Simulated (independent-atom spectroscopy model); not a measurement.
Simulated microprobe data: single-scattering Monte Carlo (8000 tracks, Dirac elastic cross sections, Joy-Luo stopping), k-ratios against notional pure-element standards, absorption on the way out, no fluorescence or Coster-Kronig feeding. H to Be give no line.

Problem. At 10 keV and take-off angle 40° a compound of density 6.392 g/cm³ gives the k-ratios Hg Mα 0.669, S Kα 0.0980, Br Lα 0.148, Cl Kα 0.0235. It holds only these elements. What is its simplest formula?

Solution. The composition follows by iterating the matrix correction: Hg₆S₄Br₃Cl, with mass fractions Hg 74.9 %, S 8.0 %, Br 14.9 %, Cl 2.2 %. The matrix corrections, mass fraction over k-ratio, are Hg 1.12, S 0.81, Br 1.01, Cl 0.94; the escaping fractions of the generated X-rays are Hg 0.85, S 0.85, Br 0.76, Cl 0.77.

Run: 0.35 s of CPU time on 1 thread of Intel(R) Xeon(R) Processor @ 2.60GHz (shared host), peak memory 0.87 GiB. The time includes the standards where they had not yet been cached.
